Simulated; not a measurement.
Computed properties of VO$_{2}$

VO$_{2}$:
```
CELL_PARAMETERS angstrom
      4.74149     0.00000     0.00000
      0.00000     4.74149     0.00000
      0.00000     0.00000     4.74149
ATOMIC_POSITIONS crystal
  V  0.00000 0.50000 0.50000
  V  0.50000 0.50000 0.00000
  V  0.50000 0.00000 0.50000
  V  0.00000 0.00000 0.00000
  O  0.34539 0.15461 0.84539
  O  0.65461 0.84539 0.15461
  O  0.15461 0.84539 0.34539
  O  0.84539 0.15461 0.65461
  O  0.84539 0.34539 0.15461
  O  0.15461 0.65461 0.84539
  O  0.65461 0.65461 0.65461
  O  0.34539 0.34539 0.34539
```
The run is spin-polarised; directions of the spins, atom by atom: ↑ ↑ ↑ ↑ 0 0 0 0 0 0 0 0.

Space group Pa-3 (No. 205); conventional cell a = 4.741 Å, b = 4.741 Å, c = 4.741 Å, α = 90.00°, β = 90.00°, γ = 90.00°.

Method: PBEsol in a plane-wave PAW code. Structure relaxed to zero pressure with the same functional. Other levels are named where they apply.

**Cell and energy**

| Item | Value |
|---|---|
| Volume per atom | 8.88 Å³ |
| Density | 5.17 g/cm³ |
| Formation energy from the elements (no fitted shifts) | -2.17 eV/atom |

**Electronic structure**

| Item | Value |
|---|---|
| Electronic character | metallic (no gap) |
| Density of states at the Fermi level | 0.92 states/eV per atom (mean over ±0.08 eV) |

**Magnetism**

| Property | Result |
|---|---|
| Magnetic order | ferromagnetic |
| Net moment | 0.33 μB per atom |

**Mechanics**

| Property | Value |
|---|---|
| Bulk modulus (Birch–Murnaghan fit) | 278 GPa |
| Pressure derivative B′ | 4.3 |

The start of the workflow was typed in or built on a structure type; neither database checked (COD, Materials Project) lists it. COD files the formula under space group No. 10, 12, 14, 136. Its standing as an ambient phase is unchecked. The cell was relaxed with PBEsol under the symmetry of its start; whether a distortion lowers the energy is not shown. Spin order of the final state: ferromagnetic, chosen from 2 collinear starts compared on coarse meshes (ties went to the first, and starts can fall back to one state), not a proven ground state. The volume moved by -25 % from the start of the relaxation. No Hubbard U is applied. The compound may be a true metal, but semilocal functionals without U, or a wrong spin order, can also close a gap. Point labels and valley counts follow the cell and symmetry of the run, lower than the named group. The references are the lowest solids computed at this level, not always the standard phases (solids in place of the gases).

Potentials: the earlier of the program's two PAW sets. The files were generated under PBE; for other functionals the program regenerates the frozen cores, and for LDA and PBEsol the local potential too.
